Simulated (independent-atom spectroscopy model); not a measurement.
**X-ray reflectivity of MoSe₂ / Sn / Sc / Si**

Model calculation of the specular X-ray reflectivity by Parratt recursion with Névot-Croce roughness and Henke factors; no beam divergence or background; θ is the grazing angle of incidence, not 2θ. Photon energy 17479.3 eV; layers from the top.

| layer | density (g/cm³) | thickness (nm) | roughness of its top (nm) |
| --- | --- | --- | --- |
| MoSe₂ | 5.9 | 37.3 | 0.41 |
| Sn | 6.44 | 3.9 | 0.68 |
| Sc | 2.69 | 2.84 | 0.21 |
| Si | 2.33 | substrate | 0.23 |

(θ (°), log₁₀ R): (0.060, -0.02), (0.070, -0.02), (0.080, -0.03), (0.090, -0.03), (0.100, -0.04), (0.110, -0.05), (0.120, -0.06), (0.130, -0.07), (0.140, -0.11), (0.150, -0.26), (0.160, -0.70), (0.170, -0.77), (0.180, -1.43), (0.190, -1.02), (0.200, -1.27), (0.210, -2.02), (0.220, -1.48), (0.230, -1.44), (0.240, -1.95), (0.250, -2.36), (0.260, -1.80), (0.270, -1.78), (0.280, -2.25), (0.290, -2.83), (0.300, -2.18), (0.310, -2.05), (0.320, -2.35), (0.330, -3.15), (0.340, -2.67), (0.350, -2.33), (0.360, -2.43), (0.370, -2.97), (0.380, -3.34), (0.390, -2.72), (0.400, -2.58), (0.410, -2.83), (0.420, -3.56), (0.430, -3.28), (0.440, -2.86), (0.450, -2.86), (0.460, -3.25), (0.470, -3.93), (0.480, -3.30), (0.490, -3.03), (0.500, -3.14), (0.510, -3.70), (0.520, -3.98), (0.530, -3.36), (0.540, -3.21), (0.550, -3.44)

The reflectivity stays below one half from 0.16° on. Away from its ends the grid shows 9 minima deeper than 0.02 in log₁₀ R, and log₁₀ R is -3.4 at 0.55°.
